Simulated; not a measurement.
With the unnamed program at the LDA level (PAW), SiRu in the CsCl type structure (Pm-3m) relaxes to a = 2.893 Å. Its formation energy from the elements is -0.71 eV/atom, with no fitted shifts.

Electronic character: metallic (no gap).

The bulk modulus is 288 GPa.

The workflow started from a Materials Project entry (that database holds measured and hypothetical structures alike); the Crystallography Open Database copy checked does not list it. Its standing as an ambient phase is unchecked. The LDA relaxation kept the symmetry of its start; whether a distortion lowers the energy is not shown. No spin polarisation was allowed. The references are the lowest solids computed at this level, not always the standard phases. Spin–orbit coupling is left out wherever it is not named.

Potentials: the earlier of the program's two PAW sets. The files were generated under PBE; for other functionals the program regenerates the frozen cores, and for LDA and PBEsol the local potential too.
